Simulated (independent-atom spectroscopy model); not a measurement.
# X-ray reflectivity of SiC / InSb / WSe₂ / Si

Simulated: specular X-ray reflectivity by Parratt recursion with Névot-Croce roughness and Henke factors; no beam divergence or background; θ is the grazing angle of incidence, not 2θ. Photon energy 10000 eV; layers from the top.

```csv
layer,density (g/cm³),thickness (nm),roughness of its top (nm)
SiC,3.05,2.47,0.82
InSb,5.61,8.21,0.82
WSe₂,7.95,4.33,0.52
Si,2.33,substrate,0.53
```

(θ (°), log₁₀ R): (0.100, -0.02), (0.150, -0.03), (0.200, -0.07), (0.250, -0.22), (0.300, -0.76), (0.350, -3.37), (0.400, -1.63), (0.450, -1.63), (0.500, -2.06), (0.550, -2.87), (0.600, -2.92), (0.650, -2.80), (0.700, -3.08), (0.750, -3.71), (0.800, -3.98), (0.850, -3.86), (0.900, -4.18), (0.950, -4.88), (1.000, -4.27), (1.050, -4.01), (1.100, -4.11), (1.150, -4.50), (1.200, -4.76), (1.250, -4.49), (1.300, -4.40), (1.350, -4.56), (1.400, -4.96), (1.450, -5.46), (1.500, -5.43), (1.550, -5.38), (1.600, -5.60), (1.650, -6.15), (1.700, -6.52), (1.750, -6.17), (1.800, -6.07), (1.850, -6.16), (1.900, -6.26), (1.950, -6.27), (2.000, -6.27), (2.050, -6.34), (2.100, -6.48), (2.150, -6.64), (2.200, -6.80), (2.250, -6.98), (2.300, -7.21), (2.350, -7.49), (2.400, -7.77), (2.450, -8.00), (2.500, -8.17), (2.550, -8.27)

The reflectivity stays below one half from 0.3° on. Away from its ends the grid shows 7 minima deeper than 0.02 in log₁₀ R, and log₁₀ R is -8.3 at 2.55°.
